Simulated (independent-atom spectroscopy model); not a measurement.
Simulated: specular X-ray reflectivity by Parratt recursion with Névot-Croce roughness and Henke factors; no beam divergence or background; θ is the grazing angle of incidence, not 2θ. Photon energy 8047.8 eV (λ = 1.5406 Å).

Question: A film of MgO lies on GaAs (density 5.32 g/cm³, roughness 0.12 nm). What thickness, density and surface roughness give this curve?

(θ (°), log₁₀ R): (0.070, 0.00), (0.090, 0.00), (0.110, 0.00), (0.130, -0.01), (0.150, -0.01), (0.170, -0.01), (0.190, -0.01), (0.210, -0.01), (0.230, -0.02), (0.250, -0.03), (0.270, -1.04), (0.290, -0.21), (0.310, -0.35), (0.330, -1.06), (0.350, -1.60), (0.370, -1.15), (0.390, -1.72), (0.410, -2.29), (0.430, -1.62), (0.450, -1.82), (0.470, -2.86), (0.490, -2.24), (0.510, -2.00), (0.530, -2.38), (0.550, -3.31), (0.570, -2.48), (0.590, -2.35), (0.610, -2.79), (0.630, -3.61), (0.650, -2.77), (0.670, -2.65), (0.690, -3.09), (0.710, -4.01), (0.730, -3.07), (0.750, -2.92), (0.770, -3.29), (0.790, -4.48), (0.810, -3.40), (0.830, -3.16), (0.850, -3.45), (0.870, -4.78), (0.890, -3.76), (0.910, -3.40), (0.930, -3.59), (0.950, -4.66), (0.970, -4.19), (0.990, -3.65), (1.010, -3.73), (1.030, -4.49), (1.050, -4.75), (1.070, -3.92), (1.090, -3.88), (1.110, -4.40), (1.130, -5.62), (1.150, -4.22), (1.170, -4.04), (1.190, -4.38), (1.210, -5.88), (1.230, -4.57), (1.250, -4.23)

Answer: The curve was made with thickness 50.4 nm, density 3.22 g/cm³ and roughness 0.89 nm. In a fit the fringe spacing fixes the thickness, the fringe contrast the density (the film is lighter than the substrate, whose critical angle can dominate), and the decay at high angle the roughness. Three successive clear minima on this grid, from 1.05° to 1.21°, give λ/(2Δsin θ) ≈ 55 nm without a refraction correction.
